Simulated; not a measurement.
TaP₂:
```xyz
6
Lattice="1.6374 -5.7140 0.0000 1.6374 5.7140 0.0000 0.0000 0.0000 5.0083" Properties=species:S:1:pos:R:3 pbc="T T T"
Ta     1.6374    -4.6922     2.4995
Ta     1.6374     4.6922     5.0037
P      1.6374    -0.8447     1.9015
P      1.6374     0.8447     4.4056
P      1.6374     2.3183     0.9830
P      1.6374    -2.3183     3.4871
```

Relaxed with PBEsol. Special points in fractions of this cell's reciprocal vectors: Γ (0.000, 0.000, 0.000); Y (-0.500, 0.500, 0.000); C0 (-0.271, 0.729, 0.000); Σ0 (0.271, 0.271, 0.000); Z (0.000, 0.000, 0.500); A0 (0.271, 0.271, 0.500); E0 (-0.271, 0.729, 0.500); T (-0.500, 0.500, 0.500); S (0.000, 0.500, 0.000); R (0.000, 0.500, 0.500).

Problem. List the band energies nearest the Fermi level at these points for PBEsol (plane waves, PAW).

Solution. In eV from the Fermi level; about four levels below and three above (degenerate sets whole), none deeper than 8.9 eV; points with the same levels are listed once.

```tsv
k	below	above
Γ	-1.63 -1.16 -0.33 -0.15	0.15 1.32 2.00
Y	-1.07 -0.76 -0.31 -0.06	1.20 1.41 2.24
C0	-2.35 -2.23 -1.64 -0.88	1.34 1.98 3.16
Z	-1.83 -1.83 -0.29 -0.29	0.92 0.92 1.94 1.94
A0	-2.24 -2.24 -0.13 -0.13	2.70 2.70 3.90 3.90
T	-0.80 -0.80 -0.14 -0.14	2.03 2.03 3.65 3.65
S	-2.77 -2.02 -1.85 -0.65	1.52 1.81 3.42
R	-2.63 -2.63 -2.44 -2.44	0.10 0.10 2.16 2.16
```

Space group Cmc2_1. The start of the workflow was typed in or built on a structure type; neither database checked (COD, Materials Project) lists it. Whether it is the stable phase at ambient conditions was not checked. Symmetry was held in the PBEsol relaxation; whether a distortion lowers the energy is not shown. The run is not spin-polarised. Scalar-relativistic: spin–orbit coupling is off unless named, which matters more the heavier the elements.

Potentials: the earlier of the program's two PAW sets. The files were generated under PBE; for other functionals the program regenerates the frozen cores, and for LDA and PBEsol the local potential too.
